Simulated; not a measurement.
RaBr2 (fluorite structure)

Level of theory: DFT, PBE, scalar-relativistic, no spin polarisation; plane waves to 600 eV with PAW datasets, 6×6×6 k-mesh, Gaussian smearing of 0.05 eV. The datasets are the program's generated set soft_2.

```
CELL_PARAMETERS angstrom
0.00000 3.97294 3.97294
3.97294 0.00000 3.97294
3.97294 3.97294 0.00000
ATOMIC_POSITIONS crystal
Ra 0.00000 0.00000 0.00000
Br 0.25000 0.25000 0.25000
Br 0.75000 0.75000 0.75000
```

This is a trial structure made by placing the elements on a prototype's sites, so it needn't be the stable form.

Cell and atoms are those of this level's equilibrium.

Elastic constants come from the stress of slightly strained cells with relaxed atoms, in GPa, Voigt order xx, yy, zz, yz, xz, xy in the Cartesian frame of the vectors above.

```
38.9 14.5 14.5  0.0  0.0  0.0
14.5 38.9 14.5  0.0  0.0  0.0
14.5 14.5 38.9  0.0  0.0  0.0
 0.0  0.0  0.0  6.7  0.0  0.0
 0.0  0.0  0.0  0.0  6.7  0.0
 0.0  0.0  0.0  0.0  0.0  6.7
```

Question: Work out the Voigt, Reuss and Hill moduli.

Answer: Voigt: K = (C11 + C22 + C33 + 2(C12 + C13 + C23))/9 = 23 GPa, G = (C11 + C22 + C33 − C12 − C13 − C23 + 3(C44 + C55 + C66))/15 = 8.9 GPa. Reuss, from the compliances S = C⁻¹: K = 23 GPa, G = 8.2 GPa. Hill means: K = 23 GPa, G = 8.5 GPa.

Question: And Young's modulus, Poisson's ratio, Pugh's ratio and the anisotropy?

Answer: E = 9KG/(3K + G) = 23 GPa, ν = (3K − 2G)/(6K + 2G) = 0.33, K/G = 2.65 (over the 1.75 that Pugh's rule, made for metals, takes as the line between brittle and ductile), universal anisotropy index 5G_V/G_R + K_V/K_R − 6 = 0.44. The eigenvalues of C are 6.7, 6.7, 6.7, 24, 24, 68 GPa, all positive.

Question: What sound velocities and Debye temperature follow for a polycrystal?

Answer: With a density of 5.108 g/cm³ (mean mass 128.6 u, 41.81 Å³/atom), K = 22.62 and G = 8.52 GPa from the unrounded constants, v_l = √((K + 4G/3)/ρ) = 2580 m/s and v_t = √(G/ρ) = 1290 m/s. The mean [(1/v_l³ + 2/v_t³)/3]^(−1/3) is 1450 m/s, and θ_D = (ħ/k_B)(6π²/V)^(1/3) v_m ≈ 124 K, with V the volume an atom. This is the low-temperature, elastic estimate.

For a cubic crystal three numbers say it all: C11 = 38.9, C12 = 14.5, C44 = 6.7 GPa. K = (C11 + 2C12)/3 = 22.6 GPa. The two shear moduli are C44 and C′ = (C11 − C12)/2 = 12.2 GPa, so Zener's ratio C44/C′ is 0.55: the crystal is stiffest along ⟨100⟩ and softest along ⟨111⟩. The Cauchy pressure C12 − C44 is 7.8 GPa; pair forces would make it zero if every atom sat on a centre of inversion, which isn't so here, so internal relaxation also enters.

The equation of state, an independent route, gives B0 = 23 GPa, against 23 GPa here.

For elements this heavy, spin–orbit coupling would shift levels and gaps; it isn't included here.

Wall-clock times with 3 atoms in the input, where recorded: PBE single point (8 runs), 2.5 to 18 s each; PBE elastic-constant run, 45 s. They ran on 2 threads (processor not recorded). Launch command: `dft run input.yaml --threads 2 --pin off --max-ram 3072MiB --backend cpu --events-out ev --progress --plain --runs-dir out`. The times give a sense of scale, and aren't a controlled comparison. The program was a development build.
